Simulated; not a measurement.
# I interstitial in LaI2

All numbers are calculated (PBE, no spin polarisation, no spin-orbit coupling; PAW set soft_2, 420 eV, k-mesh 3×3×3), not measured.

The relaxed host crystal (no gap at this level of theory):

```
La I
1.0
    -1.97570    1.97570    7.98428
     1.97570   -1.97570    7.98428
     1.97570    1.97570   -7.98428
La I
1 2
Direct
  0.00000 0.00000 0.00000
  0.38108 0.38108 0.00000
  0.61892 0.61892 0.00000
```

Supercell of 27 atoms, rows of the matrix [[-2,1,0],[2,2,3],[-1,-1,-3]] times the cell vectors; I interstitial at (0.250, 0.750, 0.500) in fractions of the cell above. Atoms are relaxed at the host's cell, from a start shaken by 0.05 Å near the defect.

Task: How does the lattice relax around the defect?

Result: Distances from the added I (Å), by shell of the perfect crystal:

```csv
shell,perfect crystal,"relaxed, charge 0"
4 I,2.88,3.21 (3.20 to 3.22)
```

| charge | gap of the cell on the mesh (eV) |
| --- | --- |
| 0 | 0.00 |

Formation energy of the neutral defect: 1.76 eV, taking atoms from and to the elements' standard states (no corrections for gases), so it belongs to those chemical potentials alone.

Relaxed cell at charge 0:

```
LaI2 I_i charge 0
1.0
     5.9271   -5.9271   -7.9843
     5.9271    5.9271    7.9843
    -5.9271   -5.9271    7.9843
La I
9 19
Direct
  0.6678 0.0011 0.6676
  0.3345 0.0007 0.3344
  0.6674 0.3340 0.3344
  0.0006 0.3340 0.6681
  0.0018 0.9963 0.9956
  0.3331 0.6722 0.6713
  0.3333 0.3276 0.9954
  0.6676 0.6671 0.0007
  0.0020 0.6725 0.3405
  0.6715 0.3837 0.0508
  0.3340 0.3835 0.7134
  0.6640 0.7133 0.7135
  0.0009 0.7132 0.0507
  0.9872 0.3887 0.4025
  0.3340 0.0379 0.0379
  0.3472 0.7474 0.4012
  0.6675 0.0479 0.3814
  0.0005 0.0384 0.7051
  0.6637 0.6175 0.2842
  0.3344 0.6175 0.9548
  0.6711 0.9543 0.9547
  0.0009 0.9545 0.2843
  0.0012 0.6306 0.6304
  0.3470 0.2662 0.2790
  0.3343 0.9629 0.6298
  0.6675 0.2870 0.6207
  0.9889 0.2671 0.9220
  0.1672 0.4154 0.2537
```

Caveats: small supercell, so energies and levels can be off by tenths of an eV; one random start near the defect, so other minima are possible.

Wall-clock times, where recorded: PBE single point (27 atoms), 24 s; PBE cell relaxation (2 runs, 3 atoms), 14 to 35 s each; PBE relaxation (28 atoms), 14 min. They ran on 8 threads of Arm Neoverse V2. Launch command: `dft run input.yaml --threads 8 --pin off --max-ram 14336MiB --backend cpu --events-out ev --progress --plain --runs-dir out`. Each time covers all that its run computed. The machines were shared with other jobs. The program was a development build.
